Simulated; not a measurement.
InAg₂:
```
CELL_PARAMETERS angstrom
      0.00000     3.87597     3.87597
      3.87597     0.00000     3.87597
      3.87597     3.87597     0.00000
ATOMIC_POSITIONS crystal
  Ag 0.62500 0.62500 0.62500
  Ag 0.12500 0.62500 0.62500
  Ag 0.62500 0.12500 0.62500
  Ag 0.62500 0.62500 0.12500
  In 0.25000 0.25000 0.25000
  In 0.00000 0.00000 0.00000
```

Relaxed with PBEsol. Special points in fractions of this cell's reciprocal vectors: Γ (0.000, 0.000, 0.000); X (0.500, 0.000, 0.500); U (0.625, 0.250, 0.625); K (0.375, 0.375, 0.750); L (0.500, 0.500, 0.500); W (0.500, 0.250, 0.750).

List the band energies nearest the Fermi level at these points for the unnamed program at the PBEsol level (PAW).

In eV from the Fermi level; about four levels below and three above (degenerate sets whole), none deeper than 8.9 eV; points with the same levels are listed once.

```csv
k,below,above
Γ,-1.92 -0.20 -0.20 -0.20,0.83 1.40 1.92 1.92 1.92
X,-1.98 -1.98 -1.16 -1.16,4.89 4.89 6.15 6.15
U,-3.32 -3.05 -1.72 -1.01,1.21 3.06 3.42
L,-0.83 -0.51 -0.51 -0.41,1.70 1.70 4.04
W,-3.08 -3.08 -3.03 -3.03,1.31 1.31 1.69 1.69
```

Space group Fd-3m (cubic Laves (MgCu2 type)). A made-up cell: these elements were put on the sites of a structure type; neither database checked (COD, Materials Project) lists it. Its standing as an ambient phase is unchecked. Symmetry was held in the PBEsol relaxation. At this level the phase is dynamically unstable (imaginary phonons). No spin polarisation was allowed. Spin–orbit coupling is left out wherever it is not named.

Potentials: the earlier of the program's two PAW sets. The files were generated under PBE; for other functionals the program regenerates the frozen cores, and for LDA and PBEsol the local potential too.
